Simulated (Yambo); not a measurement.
Yambo input for SiO2 (space group C2/c, No. 15) (a = 5.0784 Å, b = 5.0784 Å, c = 8.7204 Å, α = 109.75°, β = 109.75°, γ = 57.38°), on LDA (pw.x of Quantum ESPRESSO, ONCV potentials, scalar-relativistic) wavefunctions on a 4×4×2 mesh:

```
optics
chi
dipoles
kernel
FFTGvecs= 40 Ry
Chimod= "HARTREE"
NGsBlkXd= 3 Ry
% QpntsRXd
 1 | 1 |
%
% BndsRnXd
 1 | 134 |
%
GrFnTpXd= "R"
% EnRngeXd
 0.0 | 20.0 | eV
%
% DmRngeXd
 0.2 | 0.2 | eV
%
CGrdSpXd= 50
ETStpsXd= 161
% LongDrXd
 0.0 | 0.0 | 1.0 |
%
```

First lines of the file o-*.eps_q1_inv_rpa_dyson:

```
Absorption @ Q(1):   0.00000000     0.00000000     1.00000000    [q->0 direction]
#
# [ X ] Hartree size     :  115
# [GEN] GF Energies     : Slater exchange(X)+Perdew & Wang(C)
# [GEN] Green`s Function     : Retarded
#
# [GEN] Gauge     : Length
# [GEN] [r,Vnl] included     : yes
#
#    E[1] [eV]     Im(eps)     Re(eps)     Im(eps_o)     Re(eps_o)
#
     0.000000     -0.140342E-8     2.207239     0.59515E-18     2.377751
     0.125000     0.396004E-3     2.207363     0.464752E-3     2.377896
     0.250000     0.792686E-3     2.207733     0.930292E-3     2.378332
     0.375000     0.001191     2.208352     0.001397     2.379058
     0.500000     0.001591     2.209220     0.001867     2.380076
     0.625000     0.001994     2.210338     0.002340     2.381389
     0.750000     0.002400     2.211709     0.002816     2.382997
     0.875000     0.002810     2.213335     0.003298     2.384905
     1.000000     0.003226     2.215218     0.003785     2.387115
     1.125000     0.003647     2.217362     0.004279     2.389631
     1.250000     0.004074     2.219771     0.004781     2.392457
     1.375000     0.004509     2.222449     0.005291     2.395599
     1.500000     0.004953     2.225401     0.005811     2.399063
     1.625000     0.005405     2.228632     0.006341     2.402854
     1.750000     0.005868     2.232148     0.006883     2.406979
     1.875000     0.006342     2.235957     0.007439     2.411447
     2.000000     0.006828     2.240065     0.008008     2.416265
     2.125000     0.007327     2.244480     0.008594     2.421444
     2.250000     0.007842     2.249211     0.009196     2.426993
     2.375000     0.008373     2.254268     0.009818     2.432923
     2.500000     0.008921     2.259662     0.010460     2.439247
     2.625000     0.009489     2.265403     0.011124     2.445979
     2.750000     0.010077     2.271504     0.011813     2.453131
     2.875000     0.010689     2.277979     0.012528     2.460722
     3.000000     0.011326     2.284844     0.013272     2.468767
     3.125000     0.011990     2.292113     0.014049     2.477285
     3.250000     0.012684     2.299805     0.014859     2.486297
     3.375000     0.013411     2.307940     0.015708     2.495826
     3.500000     0.014174     2.316538     0.016598     2.505897
     3.625000     0.014976     2.325623     0.017534     2.516535
     3.750000     0.015822     2.335221     0.018520     2.527771
     3.875000     0.016716     2.345359     0.019561     2.539637
     4.000000     0.017662     2.356070     0.020662     2.552169
```
(The file goes on to the top of the energy range.) Convergence of the RPA response with its 4×4×2 mesh was not tested.

Geometry of the Materials Project entry, not relaxed at this level.

This is not the ordinary phase of the substance.
